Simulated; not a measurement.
**RaSi₂ in the AlB2-type structure**

Method: PBEsol, scalar-relativistic; no spin polarisation; PAW, 600 eV, Γ-centred 8×8×6 mesh, 0.05 eV Gaussian smearing; PAW files: the program's generated set soft_2.

```xyz
3
Lattice="4.1097 0.0000 0.0000 -2.0548 3.5591 0.0000 0.0000 0.0000 5.2683" Properties=species:S:1:pos:R:3 pbc="T T T"
Ra    0.0000    0.0000    0.0000
Si    0.0000    2.3727    2.6342
Si    2.0548    1.1864    2.6342
```

The start was a prototype's sites filled with these elements, not a measured cell.

The cell above was scaled in volume, and shape and atoms were relaxed at each volume within its symmetry. Energies are counted from the cell above.

The cell is relaxed to zero pressure at this level.

```csv
V (Å³/atom),ΔE (meV/atom),P from the stress (GPa)
24.659,7.95,2.57
25.173,1.92,1.22
25.686,0.00,0.00
26.200,1.79,-1.09
26.714,6.80,-1.98
```

Do the energies and the pressures agree? Compare −ΔE/ΔV between neighbouring points (1 meV/Å³ = 0.1602 GPa) with the mean of their pressures.

| interval (Å³/atom) | −ΔE/ΔV (GPa) | mean P (GPa) |
| --- | --- | --- |
| 24.66 to 25.17 | 1.9 | 1.9 |
| 25.17 to 25.69 | 0.6 | 0.6 |
| 25.69 to 26.20 | -0.6 | -0.5 |
| 26.20 to 26.71 | -1.6 | -1.5 |
They differ by 0.03 GPa at most.

What do the two routes give for V0, B0 and B0′?

A third-order Birch–Murnaghan fit of the energies: V0 = 25.69 Å³/atom, B0 = 57 GPa, B0′ = 5.1. A polynomial of P in ln V, with B = −dP/d ln V at P = 0: V0 = 25.68 Å³/atom, B0 = 58 GPa, B0′ = 5.5. B0′ isn't converged to its last digit.

B0·V0 = 57.2 GPa × 25.69 Å³ = 9.17 eV/atom sets the scale: near the minimum ΔE ≈ ½ B0 V0 x², with x = V/V0 − 1, and a pressure of 0.6 GPa squeezes the volume by about 1 %. At the ends of the curve: x = −4.0 % predicts 7.3 meV/atom and the run gives 8.0; x = +4.0 % predicts 7.4 meV/atom and the run gives 6.8. Compression costs more and expansion less than the parabola says, since the crystal stiffens as it shrinks; B0′ measures that.

These numbers lack spin–orbit coupling. The run is a metal.

Wall time of the runs with 3 atoms in the input, where recorded: PBEsol fixed-volume relaxation (4 runs), 3.5 to 4.7 s each; PBEsol single point, 7.9 s. They ran on 4 threads of Arm Neoverse V2. Launch command: `dft run input.yaml --threads 4 --pin off --max-ram 4096MiB --backend cpu --events-out ev --progress --plain --runs-dir out`. Each time covers all that its run computed. The hosts were shared, and the program was a development build.
